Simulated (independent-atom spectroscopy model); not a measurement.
Angle-resolved photoemission from 0.46 nm ZnSe on Si

Model calculation of the angle-resolved photoelectron peak ratio of a uniform film on a substrate, with effective attenuation lengths from TPP-2M inelastic mean free paths (nominal band gaps) corrected for elastic scattering by the single-scattering albedo, Dirac-Hartree-Slater cross sections, magic-angle geometry in the dipole approximation. Angles are from the surface normal. Film ZnSe (4.9 g/cm³) on Si (2.33 g/cm³), photon energy 1486.7 eV, peaks Zn 2p3/2 (film) and Si 2s (substrate).

Attenuation lengths: 0.905 nm for the film peak in the film, 2.12 nm for the substrate peak in the film and 2.75 nm in the substrate.

The ratio is R = R∞·[1 − exp(−d/(L_f cos θ))]/exp(−d/(L_s cos θ)), with L_f and L_s the first two lengths and R∞ = 2.666 the ratio of the bulk signals, which holds the third.

```tsv
emission angle (°)	film/substrate ratio
0	1.32
10	1.34
20	1.40
30	1.52
40	1.72
45	1.86
50	2.04
55	2.29
```
